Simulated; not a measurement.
Total density of states per atom from the unnamed program at the r²SCAN+D4 level (PAW), in 0.25 eV bins, energy from the Fermi level:

```json
[
 {"E (eV)": "-7.85", "states/eV/atom": "0.22"},
 {"E (eV)": "-7.60", "states/eV/atom": "0.21"},
 {"E (eV)": "-7.35", "states/eV/atom": "0.20"},
 {"E (eV)": "-7.10", "states/eV/atom": "0.19"},
 {"E (eV)": "-6.85", "states/eV/atom": "0.18"},
 {"E (eV)": "-6.60", "states/eV/atom": "0.17"},
 {"E (eV)": "-6.35", "states/eV/atom": "0.16"},
 {"E (eV)": "-6.10", "states/eV/atom": "0.16"},
 {"E (eV)": "-5.85", "states/eV/atom": "0.15"},
 {"E (eV)": "-5.60", "states/eV/atom": "0.14"},
 {"E (eV)": "-5.35", "states/eV/atom": "0.14"},
 {"E (eV)": "-5.10", "states/eV/atom": "0.13"},
 {"E (eV)": "-4.85", "states/eV/atom": "0.13"},
 {"E (eV)": "-4.60", "states/eV/atom": "0.12"},
 {"E (eV)": "-4.35", "states/eV/atom": "0.12"},
 {"E (eV)": "-4.10", "states/eV/atom": "0.11"},
 {"E (eV)": "-3.85", "states/eV/atom": "0.11"},
 {"E (eV)": "-3.60", "states/eV/atom": "0.11"},
 {"E (eV)": "-3.35", "states/eV/atom": "0.11"},
 {"E (eV)": "-3.10", "states/eV/atom": "0.11"},
 {"E (eV)": "-2.85", "states/eV/atom": "0.12"},
 {"E (eV)": "-2.60", "states/eV/atom": "0.12"},
 {"E (eV)": "-2.35", "states/eV/atom": "0.13"},
 {"E (eV)": "-2.10", "states/eV/atom": "0.13"},
 {"E (eV)": "-1.85", "states/eV/atom": "0.14"},
 {"E (eV)": "-1.60", "states/eV/atom": "0.14"},
 {"E (eV)": "-1.35", "states/eV/atom": "0.15"},
 {"E (eV)": "-1.10", "states/eV/atom": "0.15"},
 {"E (eV)": "-0.85", "states/eV/atom": "0.16"},
 {"E (eV)": "-0.60", "states/eV/atom": "0.17"},
 {"E (eV)": "-0.35", "states/eV/atom": "0.18"},
 {"E (eV)": "-0.10", "states/eV/atom": "0.19"},
 {"E (eV)": "0.15", "states/eV/atom": "0.20"},
 {"E (eV)": "0.40", "states/eV/atom": "0.22"},
 {"E (eV)": "0.65", "states/eV/atom": "0.24"},
 {"E (eV)": "0.90", "states/eV/atom": "0.29"},
 {"E (eV)": "1.15", "states/eV/atom": "0.44"},
 {"E (eV)": "1.40", "states/eV/atom": "0.38"},
 {"E (eV)": "1.65", "states/eV/atom": "0.32"},
 {"E (eV)": "1.90", "states/eV/atom": "0.29"},
 {"E (eV)": "2.15", "states/eV/atom": "0.28"},
 {"E (eV)": "2.40", "states/eV/atom": "0.28"},
 {"E (eV)": "2.65", "states/eV/atom": "0.37"},
 {"E (eV)": "2.90", "states/eV/atom": "0.40"},
 {"E (eV)": "3.15", "states/eV/atom": "0.37"}
]
```

Problem. Pick the material that matches.
A. P, flat triangular-type layer
B. B, flat triangular-type layer
C. V, flat triangular-type layer
D. C, flat triangular-type layer

Solution. B, B, flat triangular-type layer

Space group P6/mmm (flat triangular-type). The layer was typed in or built on a layer type; whether it exists free-standing was not checked. It is flat by the symmetry kept. Symmetry was held in the r²SCAN+D4 relaxation; whether a distortion lowers the energy is not shown.

Potentials: the later of the program's two PAW sets.
